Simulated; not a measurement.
Input:

Input:
```yaml
crystal:
  lattice:
    - [3.10276541, 0.0, 0.0]
    - [-1.551382705, 2.6604689773, 0.0]
    - [0.0, 0.0, 37.0]
  periodic: [true, true, false]
  atoms:
    - { symbol: S, position: [0.3333333333, 0.6666666667, 0.4292855969] }
    - { symbol: V, position: [0.6666666667, 0.3333333333, 0.4718015209] }
    - { symbol: N, position: [0.0, 0.0, 0.5] }
    - { symbol: V, position: [0.3333333333, 0.6666666667, 0.5281984791] }
    - { symbol: S, position: [0.6666666667, 0.3333333333, 0.5707144031] }
kpoints:
  mp_grid: { grid: [24, 24, 1] }
basis: { xc_grid: 2 }
hamiltonian:
  xc: pbe
  pseudopotentials: { kind: paw }
scf:
  occupations: { method: gaussian, width: 0.05 }
relax:
  f_tol: 0.005
  max_steps: 150
output:
  eigenvalues: true
  stress: true
  write_potential: true
  volumetric_format: []
```

Output (shortened):

```
WARN output.stress: scf.convergence.dr2_threshold = 2.5e-8 eV (the default of a walk held to its f_tol) is looser than the 5e-10 eV advised for a printed …
Pseudopotential: S, paw, valence charge 6
Pseudopotential: V, paw, valence charge 13
Pseudopotential: N, paw, valence charge 5
Functional definition: PBE
Crystal: 5 atoms, lattice volume = 305.428 Å³
Basis set: ecut = 420 eV, 5923 PW (Γ), exchange–correlation on 48×48×500 points (8 copies of the dense FFT grid, shifted against one another)
Bands: 27, of which v1, the nominal top of the filled ones, is band 22 counted from 1 (21 counted from 0)
Symmetry: 4 space group operations
Space group: C2/m (ITA 12), of the structure as read, at distance tolerance 6.7e-5 Å
k-points: 157 of 576
SCF iter   1: F=—  HF=-8017.675785 eV  |F-HF|=—  |Δ(HF+E_count)|=         —  Δρ=3.82e-3  dr2=9.42e-2  ethr=1.77e-3  ⟨swp⟩=15.4  Hψ=33236  notcnv=0
preconditioner: auto → LDOS
SCF iter   2: F=—  HF=-8017.674097 eV  |F-HF|=—  |Δ(HF+E_count)|=   1.69e-3  Δρ=2.40e-3  dr2=4.73e-2  ethr=2.19e-4  ⟨swp⟩=3.5  Hψ=9215  notcnv=0  defer=147
SCF iter   3: F=—  HF=-8017.668936 eV  |F-HF|=—  |Δ(HF+E_count)|=   5.16e-3  Δρ=3.58e-4  dr2=1.23e-3  ethr=1.10e-4  ⟨swp⟩=2.8  Hψ=7153  notcnv=0  defer=147
SCF iter   4: F=—  HF=-8017.668905 eV  |F-HF|=—  |Δ(HF+E_count)|=   3.13e-5  Δρ=1.19e-4  dr2=3.26e-5  ethr=2.87e-6  ⟨swp⟩=3.5  Hψ=9418  notcnv=0  defer=147
SCF iter   5: F=—  HF=-8017.668886 eV  |F-HF|=—  |Δ(HF+E_count)|=   1.92e-5  Δρ=3.85e-5  dr2=3.55e-6  ethr=7.58e-8  ⟨swp⟩=3.3  Hψ=9188  notcnv=0  defer=147
iter 6 did not close the SCF: its close was put off until two iterations running show no level that it waits for move by more than its bar …
SCF iter   6: F=-8017.668889 eV  HF=-8017.668889 eV  |F-HF|=3.43e-7  |Δ(HF+E_count)|=   2.79e-6  Δρ=6.80e-6  dr2=1.25e-7  ethr=1.45e-9  ⟨swp⟩=24.4  Hψ=53241  notcnv=0
iter 7 did not close the SCF: its close was put off until two iterations running show no level that it waits for move by more than its bar …
SCF iter   7: F=-8017.668889 eV  HF=-8017.668889 eV  |F-HF|=5.12e-8  |Δ(HF+E_count)|=   3.56e-7  Δρ=1.54e-6  dr2=4.08e-9  ethr=2.90e-10  ⟨swp⟩=11.9  Hψ=40564  notcnv=0
SCF iter   8: F=-8017.668889 eV  HF=-8017.668889 eV  |F-HF|=1.08e-8  |Δ(HF+E_count)|=   4.14e-8  Δρ=3.76e-7  dr2=6.16e-10  ethr=9.48e-12  ⟨swp⟩=10.1  Hψ=35080  notcnv=0
SCF 1 converged in 8 iterations: F = -8017.668889 eV  dr2 = 6.16e-10
relax step   1: F+E_penalty+E_count = -8017.66888907 eV  Δ(F+E_penalty+E_count) = +0.000e0 eV  max|allowed force component| = 8.968e-2 eV/Å  Δτ_max = 0.0000 Å  (8 SCF iters, dr2 threshold 6.25e-7 eV, accepted)
Crystal: 5 atoms, lattice volume = 305.428 Å³
iter 1 solved again at ethr=3.04e-6 eV; its pass at ethr=3.10e-3 eV (dr2=1.31e-3 eV) is discarded
SCF iter   1: F=—  HF=-8017.670074 eV  |F-HF|=—  |Δ(HF+E_count)|=         —  Δρ=4.23e-4  dr2=1.28e-3  ethr=3.04e-6  ⟨swp⟩=3.3  Hψ=15227  notcnv=0  defer=143
preconditioner: auto → LDOS
SCF iter   2: F=—  HF=-8017.669952 eV  |F-HF|=—  |Δ(HF+E_count)|=   1.22e-4  Δρ=1.68e-4  dr2=2.97e-4  ethr=2.99e-6  ⟨swp⟩=2.3  Hψ=5799  notcnv=0  defer=143
SCF iter   3: F=—  HF=-8017.669885 eV  |F-HF|=—  |Δ(HF+E_count)|=   6.64e-5  Δρ=4.66e-5  dr2=2.65e-5  ethr=6.90e-7  ⟨swp⟩=2.9  Hψ=6392  notcnv=0  defer=143
SCF iter   4: F=—  HF=-8017.669883 eV  |F-HF|=—  |Δ(HF+E_count)|=   2.30e-6  Δρ=1.32e-5  dr2=5.43e-7  ethr=6.15e-8  ⟨swp⟩=3.4  Hψ=7510  notcnv=0  defer=143
SCF iter   5: F=-8017.669883 eV  HF=-8017.669883 eV  |F-HF|=1.10e-7  |Δ(HF+E_count)|=   3.72e-7  Δρ=3.50e-6  dr2=2.79e-8  ethr=1.17e-9  ⟨swp⟩=21.8  Hψ=49354  notcnv=0
SCF 2 converged in 5 iterations: F = -8017.669883 eV  dr2 = 2.79e-8
relax step   2: F+E_penalty+E_count = -8017.66988349 eV  Δ(F+E_penalty+E_count) = -9.944e-4 eV  max|allowed force component| = 1.352e-2 eV/Å  Δτ_max = 0.0104 Å  (5 SCF iters, dr2 threshold 5.03e-7 eV, accepted)
Crystal: 5 atoms, lattice volume = 305.428 Å³
SCF iter   1: F=—  HF=-8017.669975 eV  |F-HF|=—  |Δ(HF+E_count)|=         —  Δρ=5.16e-5  dr2=7.52e-6  ethr=7.87e-7  ⟨swp⟩=2.0  Hψ=8319  notcnv=0
preconditioner: auto → LDOS
SCF iter   2: F=—  HF=-8017.669918 eV  |F-HF|=—  |Δ(HF+E_count)|=   5.75e-5  Δρ=2.58e-5  dr2=2.30e-6  ethr=1.75e-8  ⟨swp⟩=4.9  Hψ=12851  notcnv=0
SCF iter   3: F=—  HF=-8017.669917 eV  |F-HF|=—  |Δ(HF+E_count)|=   5.05e-7  Δρ=4.37e-6  dr2=7.49e-8  ethr=5.35e-9  ⟨swp⟩=3.3  Hψ=8739  notcnv=0
SCF iter   4: F=-8017.669917 eV  HF=-8017.669917 eV  |F-HF|=2.90e-9  |Δ(HF+E_count)|=   1.92e-8  Δρ=1.15e-6  dr2=1.01e-8  ethr=5.81e-11  ⟨swp⟩=19.2  Hψ=45142  notcnv=0
SCF 3 converged in 4 iterations: F = -8017.669917 eV  dr2 = 1.01e-8
relax step   3: F+E_penalty+E_count = -8017.66991713 eV  Δ(F+E_penalty+E_count) = -3.364e-5 eV  max|allowed force component| = 6.262e-3 eV/Å  Δτ_max = 0.0018 Å  (4 SCF iters, accepted)
Crystal: 5 atoms, lattice volume = 305.428 Å³
SCF iter   1: F=—  HF=-8017.669982 eV  |F-HF|=—  |Δ(HF+E_count)|=         —  Δρ=4.36e-5  dr2=7.35e-6  ethr=1.12e-7  ⟨swp⟩=3.5  Hψ=10231  notcnv=0
preconditioner: auto → LDOS
SCF iter   2: F=—  HF=-8017.669926 eV  |F-HF|=—  |Δ(HF+E_count)|=   5.56e-5  Δρ=2.09e-5  dr2=1.79e-6  ethr=1.71e-8  ⟨swp⟩=3.7  Hψ=10363  notcnv=0
SCF iter   3: F=—  HF=-8017.669926 eV  |F-HF|=—  |Δ(HF+E_count)|=   9.65e-8  Δρ=3.64e-6  dr2=4.94e-8  ethr=4.15e-9  ⟨swp⟩=2.9  Hψ=7648  notcnv=0
SCF iter   4: F=-8017.669926 eV  HF=-8017.669926 eV  |F-HF|=7.82e-9  |Δ(HF+E_count)|=   2.85e-8  Δρ=6.89e-7  dr2=2.41e-9  ethr=5.81e-11  ⟨swp⟩=18.6  Hψ=44367  notcnv=0
SCF 4 converged in 4 iterations: F = -8017.669926 eV  dr2 = 2.41e-9
relax step   4: F+E_penalty+E_count = -8017.66992620 eV  Δ(F+E_penalty+E_count) = -9.072e-6 eV  max|allowed force component| = 2.972e-4 eV/Å  Δτ_max = 0.0014 Å  (4 SCF iters, accepted)
the relaxation is at rest under the 4 symmetry operations that the run kept from its start: a minimum is not shown …
SCF converged after 4 iterations
Stability not checked: this state was not tested for a lower state beside it, because too few of the mixer's solves of this state at the end of the SCF gave a …
Free energy (F): -8017.669926 eV
Harris-Foulkes:  -8017.669926 eV  (|F-HF|=7.82e-9)
Internal energy: -8017.666245 eV  (E = F + TS)
E sigma→0 (E₀):  -8017.668085 eV
Entropy (-TS):   -0.003681 eV (-0.736 meV/atom)
Fermi energy:    -5.401037 eV
--- Per-component energies (eV) ---
  E_band       = -1122.963513
  E_kinetic    = 1018.649552
  E_local      = -151271.135047  (includes V_loc(G=0)·N_el)
  E_nonlocal   = 8.387512
  E_hartree    = 75063.566275
  E_xc         = -516.671876
  E_vxc        = -584.108120  (∫ρ·V_xc dr)
  E_paw        = -3551.619476  (= ΣΔE_a)
  E_vpaw       = -421.880896  (= ΣTr[D̂ρ^β])
  E_aug_tail   = 0.000634  (compensation charges beyond the density's cutoff)
  E_ewald      = 71231.156182
  E_smearing   = -0.003681  (= −TS)
  E_closure    = 0.000000  (closes the sum)
  Σ components = -8017.669926   (vs F -8017.669926, Δ=0.00e0)
  [band-id]    e_kinetic+e_local+e_nonlocal+2·e_hartree+e_vxc+e_vpaw+e_augmentation_tail = -1122.953816   (vs E_band -1122.963513, Δ=9.70e-3)
--- Forces (eV/Å), atoms counted from 1 ---
  atom   1  S      0.00000000    -0.00016320     0.00014677
  atom   2  V      0.00000000     0.00023809    -0.00029717
  atom   3  N      0.00000000     0.00000000     0.00000000
  atom   4  V      0.00000000    -0.00023809     0.00029717
  atom   5  S      0.00000000     0.00016320    -0.00014677
  max |Σ_I F_I| component: 0.0 eV/Å
--- 2D stress c σ (N/m, compression-positive) ---
       -1.843541       0.000000       0.000000
        0.000000      -0.566953       0.000000
        0.000000       0.000000       0.000000
  P = ½ c Tr σ = -1.2052 N/m
--- Band table (eV; the first three rows and the last of 157) ---
  k-point 0: bands = ["-70.5166", "-70.4423", "-44.5300", "-44.2827", "-44.2793", "-44.2167", "-44.2131", "-44.1843", "-22.1627", "-19.6560", "-19.2258", "-12.6338", "-11.1482", "-11.0941", "-9.4458", "-7.8947", "-7.1614", "-7.0843", "-6.6210", "-6.5754", …
  k-point 1: bands = ["-70.5159", "-70.4422", "-44.5290", "-44.2850", "-44.2843", "-44.2168", "-44.2159", "-44.1828", "-22.1437", "-19.6319", "-19.2130", "-12.6033", "-11.1500", "-11.1417", "-9.3850", "-7.9796", "-7.1530", "-7.1054", "-6.6813", "-6.6326", …
  k-point 2: bands = ["-70.5138", "-70.4418", "-44.5260", "-44.3009", "-44.2891", "-44.2240", "-44.2170", "-44.1795", "-22.0879", "-19.5604", "-19.1742", "-12.5133", "-11.2906", "-11.1232", "-9.2331", "-8.2063", "-7.1891", "-7.1374", "-6.8197", "-6.8028", …
  k-point 156: bands = ["-70.4689", "-70.4435", "-44.5158", "-44.4717", "-44.4209", "-44.2850", "-44.2547", "-44.1943", "-21.1898", "-17.8722", "-17.8604", "-12.2735", "-11.4743", "-11.1928", "-10.4336", "-10.0251", "-9.0782", "-8.8670", "-8.6026", "-8.3056", …
--- Relaxed structure (4 steps of the walk, 4 accepted, 0 SCFs on fresh bases) ---
  F+E_penalty+E_count = -8017.66992620 eV   max|allowed force component| = 2.972e-4 eV/Å
  cell:  # Å, volume = 305.4280 Å³
    - [3.10276541, 0.0, 0.0]
    - [-1.551382705, 2.6604689773, 0.0]
    - [0.0, 0.0, 37.0]
  atoms:
    - { symbol: S, position: [0.33213426327091256, 0.6642685265418252, 0.4295530841243693] }
    - { symbol: V, position: [0.6664432588310311, 0.3328865176620621, 0.4718973126856465] }
    - { symbol: N, position: [0.0, 0.0, 0.49999999999999994] }
    - { symbol: V, position: [0.3335567411689689, 0.6671134823379379, 0.5281026873143533] }
    - { symbol: S, position: [0.6678657367290873, 0.33573147345817467, 0.5704469158756306] }
```

Cost: roughly 5 core-minutes on shared cores.

This run is a variant of the relaxed cell: strain +1 % along x, +0 % along y, atoms relaxed.

The layer was typed in or built on a layer type; whether it exists free-standing was not checked. The strained cell keeps its size and symmetry. The run has no spin polarisation: magnetic states, which a vanadium layer like this may prefer, were not tried.

Potentials: the later of the program's two PAW sets.

The program is a plane-wave DFT code.
